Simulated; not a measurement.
TiS2:
Space group P-3m1 (No. 164); a = b = 3.315 Å, c = 5.442 Å, α = β = 90.00°, γ = 120.00°

| atom | site | symmetry | x | y | z |
|---|---|---|---|---|---|
| Ti | 1a | -3m. | 0.0000 | 0.0000 | 0.0000 |
| S | 2d | 3m. | 0.3333 | 0.6667 | 0.2611 |

Relaxed at zero pressure with DFT-LDA with PAW potentials.

Q: The volume is raised by 9 % and shape and atoms relax at that volume. What pressure results, and how do the axes share the change?

A: -2.1 GPa; a 1.0 %, b 1.0 %, c 6.8 %; the energy rises by 13 meV/atom.

Q: Give the new structure.

A: 
Space group P-3m1 (No. 164); a = 3.3493 Å, b = 3.3493 Å, c = 5.8108 Å, α = 90.00°, β = 90.00°, γ = 120.00°

| atom | site | symmetry | x | y | z |
|---|---|---|---|---|---|
| Ti | 1a | -3m. | 0.0000 | 0.0000 | 0.0000 |
| S | 2d | 3m. | 0.3333 | 0.6667 | 0.2432 |

The phase is kept; no other phase was compared at this pressure.

The LDA relaxation kept the symmetry of its start. The run is not spin-polarised. A crystal of weakly bound layers computed without a dispersion correction: the cell and the soft elastic constants depend strongly on that.

Potentials: the later of the program's two PAW sets.
